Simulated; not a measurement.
The relaxed structure here is a generated cell of Hf: the first start was made by a random draw of sites in a space group, and the end was not matched to a known phase here, so it may be hypothetical. Known forms of Hf include space group No. 194.

The end point of a relaxation of Hf. Computed with PBE (plane waves to 420 eV, PAW, scalar-relativistic).

```
CELL_PARAMETERS angstrom
     -2.54028     2.54028     3.02143
      2.54028    -2.54028     3.02143
      2.54028     2.54028    -3.02143
ATOMIC_POSITIONS crystal
  Hf 0.50000 0.50000 0.00000
  Hf 0.75000 0.25000 0.50000
  Hf 0.25000 0.75000 0.50000
```

Find the space group and the Wyckoff positions (tolerance 0.01 Å).

Space group I4/mmm (No. 139); a = 5.081 Å, b = 5.081 Å, c = 6.043 Å, α = 90.00°, β = 90.00°, γ = 90.00°

```json
[
 {"atom": "Hf", "site": "2b", "symmetry": "4/mmm", "x": "0.0000", "y": "0.0000", "z": "0.5000"},
 {"atom": "Hf", "site": "4d", "symmetry": "-4m2", "x": "0.0000", "y": "0.5000", "z": "0.2500"}
]
```

Give the shortest distances between elements (the closest pairs, up to four, under 3.6 Å).

Hf–Hf 2.96 Å.

```yaml
volume_per_atom: 26.00 Å³
band_gap: no gap (metallic)
Density of states at the Fermi level: about 1.5 states/eV/atom (0.05 eV Fermi–Dirac broadening, 13×13×13 k-mesh)
```

No spin polarisation in the result.

The run could not lose the symmetry of its start: the end is stationary, and may be a saddle point rather than a minimum.

All atoms sit on sites fixed by symmetry, so only the cell could relax.
